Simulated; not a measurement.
A run. Input:

Input:
```yaml
crystal:
  lattice:
    - [2.6600001844, 0.0, 0.0]
    - [-1.3300000922, 2.3036277338, 0.0]
    - [0.0, 0.0, 4.93696]
  atoms:
    - { symbol: Zn, position: [0.3333333333, 0.6666666667, 0.75] }
    - { symbol: Zn, position: [0.6666666667, 0.3333333333, 0.25] }
kpoints:
  mp_grid: { grid: [14, 14, 7] }
basis: { xc_grid: 2 }
hamiltonian:
  xc: pbesol
  pseudopotentials: { kind: paw }
scf:
  occupations: { method: gaussian, width: 0.1 }
relax:
  f_tol: 0.02
  max_steps: 150
  cell: {}
output: { eigenvalues: true }
```

Output (shortened):

```
Pseudopotential: Zn, paw, valence charge 12
Functional definition: PBEsol
Crystal: 2 atoms, lattice volume = 30.252 Å³
Basis set: ecut = 420 eV, 587 PW (Γ), exchange–correlation on 36×36×72 points (8 copies of the dense FFT grid, shifted against one another)
Bands: 16, of which v1, the nominal top of the filled ones, is band 12 counted from 1 (11 counted from 0)
Symmetry: 24 space group operations
Space group: P63/mmc (ITA 194), of the structure as read, at distance tolerance 3.1e-5 Å
k-points: 96 of 1372
SCF 1 converged in 6 iterations: F = -6561.772235 eV  dr2 = 3.41e-9
relax step   1: F+E_penalty+E_count = -6561.77223514 eV  Δ(F+E_penalty+E_count) = +0.000e0 eV  max|allowed force component| = 2.961e-16 eV/Å  Δτ_max = 0.0000 Å  P = -5.038 GPa  Ω = 30.252 Å³  (6 SCF iters, dr2 threshold 1.00e-7 eV, accepted)
Crystal: 2 atoms, lattice volume = 28.546 Å³
Basis set: ecut = 420 eV, 561 PW (Γ), exchange–correlation on 36×36×72 points (8 copies of the dense FFT grid, shifted against one another)
SCF 2 converged in 5 iterations: F = -6561.809360 eV  dr2 = 1.63e-8
relax step   2: F+E_penalty+E_count = -6561.80936009 eV  Δ(F+E_penalty+E_count) = -3.712e-2 eV  max|allowed force component| = 1.388e-16 eV/Å  Δτ_max = 0.0000 Å  P = -1.038 GPa  Ω = 28.546 Å³  energy of the carried Pulay correction = +1.083e-3 eV  (5 SCF …
Crystal: 2 atoms, lattice volume = 28.069 Å³
SCF 3 converged in 5 iterations: F = -6561.811687 eV  dr2 = 3.16e-9
relax step   3: F+E_penalty+E_count = -6561.81168661 eV  Δ(F+E_penalty+E_count) = -2.327e-3 eV  max|allowed force component| = 1.480e-16 eV/Å  Δτ_max = 0.0000 Å  P = +0.286 GPa  Ω = 28.069 Å³  energy of the carried Pulay correction = +1.407e-3 eV  (5 SCF …
Crystal: 2 atoms, lattice volume = 28.038 Å³
Basis set: ecut = 420 eV, 549 PW (Γ), exchange–correlation on 36×36×72 points (8 copies of the dense FFT grid, shifted against one another)
SCF 4 converged in 4 iterations: F = -6561.812182 eV  dr2 = 2.46e-8
relax step   4: F+E_penalty+E_count = -6561.81218172 eV  Δ(F+E_penalty+E_count) = -4.951e-4 eV  max|allowed force component| = 1.110e-16 eV/Å  Δτ_max = 0.0000 Å  P = +0.264 GPa  Ω = 28.038 Å³  energy of the carried Pulay correction = +1.440e-3 eV  (4 SCF …
Crystal: 2 atoms, lattice volume = 27.622 Å³
SCF 5 converged in 7 iterations: F = -6561.802167 eV  dr2 = 6.36e-9
relax step   5: F+E_penalty+E_count = -6561.80216655 eV  Δ(F+E_penalty+E_count) = +1.002e-2 eV  max|allowed force component| = 2.961e-16 eV/Å  Δτ_max = 0.0000 Å  P = +1.125 GPa  Ω = 27.622 Å³  energy of the carried Pulay correction = +1.865e-3 eV  (7 SCF …
Crystal: 2 atoms, lattice volume = 28.033 Å³
SCF 6 converged in 8 iterations: F = -6561.810267 eV  dr2 = 1.84e-13
relax step   6: F+E_penalty+E_count = -6561.81026687 eV  Δ(F+E_penalty+E_count) = +1.915e-3 eV  max|allowed force component| = 2.498e-16 eV/Å  Δτ_max = 0.0000 Å  P = -0.205 GPa  Ω = 28.033 Å³  energy of the carried Pulay correction = +1.521e-3 eV  (8 SCF …
Crystal: 2 atoms, lattice volume = 28.080 Å³
SCF 7 converged in 8 iterations: F = -6561.812839 eV  dr2 = 1.56e-13
relax step   7: F+E_penalty+E_count = -6561.81283950 eV  Δ(F+E_penalty+E_count) = -6.578e-4 eV  max|allowed force component| = 2.776e-16 eV/Å  Δτ_max = 0.0000 Å  P = -0.049 GPa  Ω = 28.080 Å³  energy of the carried Pulay correction = +1.433e-3 eV  (8 SCF iters, accepted)
Crystal: 2 atoms, lattice volume = 28.008 Å³
SCF 8 converged in 5 iterations: F = -6561.809711 eV  dr2 = 2.21e-8
relax step   8: F+E_penalty+E_count = -6561.80971128 eV  Δ(F+E_penalty+E_count) = +3.128e-3 eV  max|allowed force component| = 1.480e-16 eV/Å  Δτ_max = 0.0000 Å  P = -0.140 GPa  Ω = 28.008 Å³  energy of the carried Pulay correction = +1.542e-3 eV  (5 SCF …
Crystal: 2 atoms, lattice volume = 28.054 Å³
SCF 9 converged in 7 iterations: F = -6561.813056 eV  dr2 = 3.79e-12
relax step   9: F+E_penalty+E_count = -6561.81305555 eV  Δ(F+E_penalty+E_count) = -2.161e-4 eV  max|allowed force component| = 1.480e-16 eV/Å  Δτ_max = 0.0000 Å  P = -0.063 GPa  Ω = 28.054 Å³  energy of the carried Pulay correction = +1.465e-3 eV  (7 SCF iters, accepted)
Crystal: 2 atoms, lattice volume = 28.041 Å³
SCF 10 converged in 4 iterations: F = -6561.813078 eV  dr2 = 7.96e-10
relax step  10: F+E_penalty+E_count = -6561.81307754 eV  Δ(F+E_penalty+E_count) = -2.199e-5 eV  max|allowed force component| = 1.758e-16 eV/Å  Δτ_max = 0.0000 Å  P = +0.003 GPa  Ω = 28.041 Å³  energy of the carried Pulay correction = +1.469e-3 eV  (4 SCF …
Crystal: 2 atoms, lattice volume = 28.041 Å³
Basis set: ecut = 420 eV, 549 PW (Γ), exchange–correlation on 36×36×64 points (8 copies of the dense FFT grid, shifted against one another)
SCF 11 converged in 6 iterations: F = -6561.811878 eV  dr2 = 1.50e-14
relax step  11: F+E_penalty+E_count = -6561.81187774 eV  Δ(F+E_penalty+E_count) = +1.200e-3 eV  max|allowed force component| = 1.480e-16 eV/Å  Δτ_max = 0.0000 Å  P = -0.028 GPa  Ω = 28.041 Å³  stress off target by 9.19e-2 GPa  SCF on the basis re-selected at …
Crystal: 2 atoms, lattice volume = 28.031 Å³
SCF 12 converged in 4 iterations: F = -6561.811890 eV  dr2 = 2.78e-10
relax step  12: F+E_penalty+E_count = -6561.81188983 eV  Δ(F+E_penalty+E_count) = -1.209e-5 eV  max|allowed force component| = 1.018e-16 eV/Å  Δτ_max = 0.0000 Å  P = -0.007 GPa  Ω = 28.031 Å³  energy of the carried Pulay correction = +6.788e-6 eV  (4 SCF …
Crystal: 2 atoms, lattice volume = 28.031 Å³
SCF 13 converged in 4 iterations: F = -6561.811885 eV  dr2 = 5.84e-12
relax step  13: F+E_penalty+E_count = -6561.81188508 eV  Δ(F+E_penalty+E_count) = +4.750e-6 eV  max|allowed force component| = 1.480e-16 eV/Å  Δτ_max = 0.0000 Å  P = -0.007 GPa  Ω = 28.031 Å³  stress off target by 8.83e-3 GPa  SCF on the basis re-selected at …
SCF converged after 4 iterations
Stability not checked: this state was not tested for a lower state beside it, because too few of the mixer's solves of this state at the end of the SCF gave a …
Free energy (F): -6561.811885 eV
Harris-Foulkes:  -6561.811885 eV  (|F-HF|=3.64e-12)
Internal energy: -6561.810683 eV  (E = F + TS)
E sigma→0 (E₀):  -6561.811284 eV
Entropy (-TS):   -0.001202 eV (-0.601 meV/atom)
Fermi energy:    12.233480 eV
--- Per-component energies (eV) ---
  E_band       = 119.555087
  E_kinetic    = 263.738660
  E_local      = -2960.634077  (includes V_loc(G=0)·N_el)
  E_nonlocal   = 1222.702510
  E_hartree    = 1240.895928
  E_xc         = -273.664690
  E_vxc        = -107.955384  (∫ρ·V_xc dr)
  E_paw        = -3574.567187  (= ΣΔE_a)
  E_vpaw       = -780.087564  (= ΣTr[D̂ρ^β])
  E_aug_tail   = -0.000762  (compensation charges beyond the density's cutoff)
  E_ewald      = -2481.875775
  E_core_change = 1.594710  (= ΣΔE_core)
  E_smearing   = -0.001202  (= −TS)
  E_closure    = 0.000000  (closes the sum)
  Σ components = -6561.811885   (vs F -6561.811885, Δ=0.00e0)
--- Forces (eV/Å), atoms counted from 1 ---
  atom   1  Zn     0.00000000     0.00000000     0.00000000
  atom   2  Zn     0.00000000     0.00000000     0.00000000
  max |Σ_I F_I| component: 5.55e-17 eV/Å
--- Stress (GPa, compression-positive) ---
       -0.008830       0.000000       0.000000
        0.000000      -0.008830       0.000000
        0.000000       0.000000      -0.003710
  P = ⅓ Tr σ = -0.0071 GPa (-0.071 kbar)
--- Band table (eV; the first three rows and the last of 96) ---
  k-point 0: bands = ["1.0691", "3.2972", "4.1372", "4.3209", "4.3209", "4.3972", "4.3972", "4.6834", "4.6834", "4.9967", "4.9967", "8.3571", "9.8583", "28.3617", "29.3902", "29.3902"]
  k-point 1: bands = ["1.2134", "3.2851", "4.1318", "4.3150", "4.3150", "4.3869", "4.3869", "4.7087", "4.7087", "4.9878", "4.9878", "7.0519", "11.4675", "26.0588", "29.5350", "29.5350"]
  k-point 2: bands = ["1.6336", "3.2090", "4.1309", "4.3074", "4.3074", "4.3612", "4.3612", "4.7706", "4.7706", "4.9597", "4.9597", "5.5606", "13.9067", "22.7912", "29.9546", "29.9546"]
  k-point 95: bands = ["3.8959", "3.9392", "4.0942", "4.1026", "4.3112", "4.3726", "4.5934", "4.6342", "4.9973", "5.0193", "12.1649", "12.2435", "13.5889", "13.8425", "14.8253", "15.7141"]
--- Relaxed structure (11 steps of the walk, 8 accepted, 2 SCFs on fresh bases) ---
  F+E_penalty+E_count = -6561.81188508 eV   max|allowed force component| = 1.480e-16 eV/Å   (the final SCF, on the basis selected at the relaxed cell)
  cell:  # Å, volume = 28.0315 Å³
    - [2.6401736711040638, 0.0, 0.0]
    - [-1.3200868355520319, 2.2864574695789406, 0.0]
    - [0.0, 0.0, 4.643554788709998]
  atoms:
    - { symbol: Zn, position: [0.3333333333333333, 0.6666666666666666, 0.7500000000000001] }
    - { symbol: Zn, position: [0.6666666666666666, 0.3333333333333333, 0.25] }
```

Cost: around 70 core-seconds (rough) on shared cores.

Space group P6_3/mmc (hcp (Mg type)). Symmetry was held in the PBEsol relaxation.

Potentials: the later of the program's two PAW sets.

The program is a plane-wave DFT code.
